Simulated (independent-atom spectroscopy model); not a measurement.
X-ray reflectivity of Ta / SrTiO₃

Calculated: specular X-ray reflectivity by Parratt recursion with Névot-Croce roughness and Henke factors; no beam divergence or background; θ is the grazing angle of incidence, not 2θ. Photon energy 8047.8 eV; layers from the top.

```
 layer  density (g/cm³)  thickness (nm)  roughness of its top (nm)
    Ta            16.17            3.63                       0.87
SrTiO₃             5.12       substrate                       0.53
```

| θ (°) | log₁₀ R |
| --- | --- |
| 0.1 | -0.02 |
| 0.15 | -0.03 |
| 0.2 | -0.04 |
| 0.25 | -0.05 |
| 0.3 | -0.09 |
| 0.35 | -0.27 |
| 0.4 | -0.41 |
| 0.45 | -0.55 |
| 0.5 | -0.68 |
| 0.55 | -0.82 |
| 0.6 | -0.97 |
| 0.65 | -1.12 |
| 0.7 | -1.28 |
| 0.75 | -1.45 |
| 0.8 | -1.63 |
| 0.85 | -1.82 |
| 0.9 | -2.02 |
| 0.95 | -2.23 |
| 1 | -2.47 |
| 1.05 | -2.73 |
| 1.1 | -3.02 |
| 1.15 | -3.36 |
| 1.2 | -3.77 |
| 1.25 | -4.29 |
| 1.3 | -4.80 |
| 1.35 | -4.70 |
| 1.4 | -4.42 |
| 1.45 | -4.24 |
| 1.5 | -4.15 |
| 1.55 | -4.10 |
| 1.6 | -4.10 |
| 1.65 | -4.13 |
| 1.7 | -4.18 |
| 1.75 | -4.24 |
| 1.8 | -4.33 |
| 1.85 | -4.42 |
| 1.9 | -4.53 |
| 1.95 | -4.65 |
| 2 | -4.78 |
| 2.05 | -4.91 |
| 2.1 | -5.05 |
| 2.15 | -5.19 |
| 2.2 | -5.32 |
| 2.25 | -5.46 |
| 2.3 | -5.58 |
| 2.35 | -5.69 |
| 2.4 | -5.80 |
| 2.45 | -5.89 |
| 2.5 | -5.98 |
| 2.55 | -6.06 |

The reflectivity stays below one half from 0.4° on. Away from its ends the grid shows 1 minimum deeper than 0.02 in log₁₀ R, and log₁₀ R is -6.1 at 2.55°.
